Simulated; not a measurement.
The relaxed structure here is a generated cell of Mo: the first start was made by placing the elements on the sites of a structure type, and the end was not matched to a known phase here, so it may be hypothetical. Known forms of Mo include space group No. 229.

A relaxed structure of Mo. Space group I4/mmm (No. 139). All values below come from r2SCAN (plane waves to 500 eV, PAW, scalar-relativistic).

```cif
data_Mo2
_chemical_formula_sum 'Mo2'
_space_group_name_H-M_alt 'I4/mmm'
_space_group_IT_number 139
_space_group_name_Hall '-I 4 2'
_cell_length_a 2.61847
_cell_length_b 2.61847
_cell_length_c 4.66296
_cell_angle_alpha 90.000
_cell_angle_beta 90.000
_cell_angle_gamma 90.000
loop_
_atom_site_label
_atom_site_type_symbol
_atom_site_symmetry_multiplicity
_atom_site_Wyckoff_symbol
_atom_site_fract_x
_atom_site_fract_y
_atom_site_fract_z
_atom_site_occupancy
Mo1 Mo 2 a 0.00000 0.00000 0.00000 1
```
(The calculation used a cell of 1 atom; values per cell refer to that cell.)

| Quantity | Value |
|---|---|
| Volume per atom | 15.99 Å³ |
| Band gap | zero (metallic) |
| Density of states at the Fermi level | about 0.84 states/eV/atom (0.05 eV Fermi–Dirac broadening, 25×25×25 k-mesh) |
| Shortest distances | Mo–Mo 2.62 Å |
| k-mesh | 25×25×25 |

Band energies at high-symmetry points (eV from the Fermi level; labels of this space group; no spin-orbit coupling), from −5 eV up to 2.4 eV:

| point | energies |
|---|---|
| Γ | -3.21 -0.93 0.23 0.23 |
| X | -4.71 2.35 |
| P | -2.39 -2.39 0.68 |
| N | -2.69 0.25 1.20 |
| M | -4.97 0.81 |
| S | -3.94 -2.90 -1.94 1.49 |
| S0 | -3.94 -2.90 -1.94 1.49 |
| R | -4.46 -4.10 0.81 2.06 |

No spin polarisation in the result.

The run could not lose the symmetry of its start: the end is stationary, and may be a saddle point rather than a minimum.

It was reached from a disturbed copy of a Cmmm (No. 65) cell, against which it lies -0.57 eV/atom.
